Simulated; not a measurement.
# Li$_{2}$Pd: strain energy, fitted

Li$_{2}$Pd, P6/mmm, a = 4.201 Å, c = 2.662 Å. The structure is a COD entry; whether it is the stable form wasn't checked. The program: PBEsol, PAW, 420 eV, Γ-centred 12×12×20 mesh on 3 atoms, Gaussian smearing 0.10 eV; no spin polarisation. Series: biaxial strain in the a-b plane, c and atoms relaxed; x is the strain in per cent. y is the free energy over the unstrained cell, V0 = 13.560 Å³/atom.

| x (%) | y (meV/atom) |
| --- | --- |
| -4.5 | ? |
| -3.0 | 8.39 |
| -1.5 | 1.95 |
| 0.0 | 0.00 |
| 1.5 | 2.22 |
| 3.0 | 8.38 |
| 4.5 | 18.19 |

Task: Fit y = c2 x² + c3 x³ to the other rows, turn c2 into a modulus, and predict the missing energy.

Result: Least squares on the rows shown. y = 0.92208 x² − 0.0044254 x³. In eV per unit strain² c2 is 9.221; M is the biaxial modulus (E = M V0 ε²): 9.221 × 160.2 / (13.560) = 109 GPa. At x = -4.5 the fit asked for gives 19.08 meV/atom. The run gave 19.64 meV/atom, so the fit is 0.56 meV/atom too low, 2.9 % of the span of the series, against an rms of 0.14 meV/atom on the fitted rows. The row lies outside the fitted range. With a term in x⁴ added, a fit to the same known rows predicts 18.19 meV/atom, further off still.

Wall times with 3 atoms in the input, where recorded: PBEsol single point, 3.3 s on one thread of Intel Xeon 6975P-C (Granite Rapids); PBEsol cell relaxation (6 runs), 31 to 57 s each on one thread of Arm Neoverse V1. The times give a sense of scale, and aren't a controlled comparison. The hosts were shared, so the times are rough. The program was a development build.
